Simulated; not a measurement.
EuCd (CsCl type, Pm-3m), the unnamed program at the r²SCAN level (PAW), all energies at zero smearing, with the estimated change up to a 700 eV cutoff added, with one set of potentials and settings (totals compare only within such a set). Cell of 4 atoms (2 Eu, 2 Cd): -34098.302 eV.

```json
[
 {"element": "Eu", "reference phase": "P6_3/mmc, 2 atoms in the cell, ferromagnetic", "E (eV/atom)": "-8780.2119"},
 {"element": "Cd", "reference phase": "P6_3/mmc, 2 atoms in the cell", "E (eV/atom)": "-8268.1834"}
]
```

Formation energy per atom, worked out: (-34098.302 − 2×(-8780.2119) − 2×(-8268.1834))/4 = -0.378 eV/atom (-36 kJ per mol of atoms), at 0 K, without zero-point energy or fitted corrections.

The first step of the workflow began from a Materials Project structure, measured or hypothetical; the Crystallography Open Database copy checked does not list it. Its standing as an ambient phase is unchecked. Symmetry was held in the r²SCAN relaxation, as lowered by the spin order; its stability against distortions is not shown here. Magnetic state: antiferromagnetic, chosen from 3 collinear starts compared on coarse meshes (ties went to the first, and starts can fall back to one state), not a proven ground state. Caveat: open 4f shells can settle in a state that is not the lowest. Other orbital occupations within this spin state were not tried. No Hubbard U is applied. The references are the lowest solids computed at this level, not always the standard phases: europium is really bcc, with a spiral antiferromagnetic order at low temperature, while the reference here is hexagonal and ferromagnetic, so the formation energy is not against standard Eu. Spin–orbit coupling is left out wherever it is not named.

Potentials: the later of the program's two PAW sets.
